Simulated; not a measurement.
Co$_{3}$Ge$_{2}$:
```cif
data_Co3Ge2
_chemical_formula_sum 'Co3 Ge2'
_space_group_name_H-M_alt 'P 1'
_space_group_IT_number 1
_cell_length_a 3.90212
_cell_length_b 3.90212
_cell_length_c 4.83864
_cell_angle_alpha 90.000
_cell_angle_beta 90.000
_cell_angle_gamma 120.000
loop_
_space_group_symop_operation_xyz
  'x, y, z'
loop_
_atom_site_label
_atom_site_type_symbol
_atom_site_fract_x
_atom_site_fract_y
_atom_site_fract_z
_atom_site_occupancy
Co1 Co 0.66667 0.33333 0.24242 1
Co2 Co 0.66667 0.33333 0.75758 1
Co3 Co 0.00000 0.00000 0.50000 1
Ge1 Ge 0.00000 0.00000 0.00000 1
Ge2 Ge 0.33333 0.66667 0.50000 1
```
The run started spin-polarised and ended ferromagnetic.

Relaxed with r²SCAN.

**Question.** Tabulate the valence density and the electron localisation function along the shortest Co–Ge contact (2.25 Å), r²SCAN in a plane-wave PAW code.

**Answer.** 

| distance from Co (Å) | density (e/Å³) | ELF |
|---|---|---|
| 0.23 | 34.98 | 0.96 |
| 0.34 | 19.96 | 0.89 |
| 0.45 | 9.94 | 0.71 |
| 0.56 | 4.75 | 0.47 |
| 0.68 | 2.35 | 0.30 |
| 0.79 | 1.26 | 0.23 |
| 0.90 | 0.78 | 0.22 |
| 1.01 | 0.60 | 0.29 |
| 1.13 | 0.56 | 0.40 |
| 1.24 | 0.57 | 0.45 |
| 1.35 | 0.65 | 0.44 |
| 1.46 | 0.87 | 0.40 |
| 1.58 | 1.40 | 0.31 |
| 1.69 | 2.80 | 0.18 |
| 1.80 | 6.71 | 0.07 |
| 1.91 | 15.88 | 0.03 |
| 2.03 | 31.55 | 0.01 |

The density is the valence pseudo-density with augmentation charge, so density and ELF within about 1 Å of a nucleus are not all-electron values.

Space group P-6m2. The first step of the workflow began from a Materials Project structure, measured or hypothetical; the Crystallography Open Database copy checked does not list it. Whether it is the stable phase at ambient conditions was not checked. The r²SCAN relaxation kept the symmetry of its start; its stability against distortions is not shown here. Spin order of the final state: ferromagnetic, the only order run, not a proven ground state. Other orbital occupations within this spin state were not tried. For itinerant 3d metals, meta-GGAs of the SCAN family and hybrids are commonly reported to give too large moments.

Potentials: the later of the program's two PAW sets.
